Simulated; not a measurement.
CdSiN2 in space group R-3m (No. 166; Cd on 3a, Si on 3b, N on 6c), the unnamed program at the PBEsol level (PAW), all energies at zero smearing, with the estimated change up to a 700 eV cutoff added, with one set of potentials and settings (totals compare only within such a set). Cell of 4 atoms (1 Cd, 1 Si, 2 N): -9563.580 eV.

```
element                reference phase  E (eV/atom)
-------  -----------------------------  -----------
Cd       P6_3/mmc, 2 atoms in the cell   -8184.0667
Si          Fd-3m, 2 atoms in the cell    -621.4920
N           P2_13, 8 atoms in the cell    -378.4882
```

Formation energy per atom, worked out: (-9563.580 − 1×(-8184.0667) − 1×(-621.4920) − 2×(-378.4882))/4 = -0.261 eV/atom (-25 kJ per mol of atoms), at 0 K, without zero-point energy or fitted corrections.

The start of the workflow was typed in or built on a structure type; neither database checked (COD, Materials Project) lists it. Its standing as an ambient phase is unchecked. Symmetry was held in the PBEsol relaxation; whether a distortion lowers the energy is not shown. The references are the lowest solids computed at this level, not always the standard phases (solids in place of the gases).

Potentials: the later of the program's two PAW sets.
